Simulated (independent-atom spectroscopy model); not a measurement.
**Ag₂PdO₂: microprobe k-ratios**

Material: Ag₂PdO₂, density 8.673 g/cm³ (from a cell in the Crystallography Open Database). Simulated microprobe data: single-scattering Monte Carlo (8000 tracks, Dirac elastic cross sections, Joy-Luo stopping), k-ratios against notional pure-element standards, absorption on the way out, no fluorescence or Coster-Kronig feeding. H to Be give no line. Absorption of lines under 1 keV comes from tables that are poor there, so their k-ratios are uncertain by tens of per cent; lines near an edge of the matrix are ill-defined too.

Input settings:

```yaml
task: "epma"
elements: ["Ag", "Pd", "O"]
counts: [2, 1, 2]
density: 8.673   # g/cm^3
beam_energy: 10.0   # keV
take_off_angle: 40   # deg
```

Beam 10 keV at normal incidence, take-off angle 40°.

```
 line  mass share (%)  k-ratio  k / mass fraction  escaping fraction  mean depth (nm)
Ag Lα            60.9    0.590               0.97               0.95               88
Pd Lα            30.0    0.287               0.96               0.94               90
 O Kα             9.0   0.0349               0.39               0.23              110
```

Run: 0.46 s of CPU time on 1 thread of Intel(R) Xeon(R) Processor @ 2.60GHz (shared host), peak memory 0.87 GiB. The time includes the standards where they had not yet been cached.
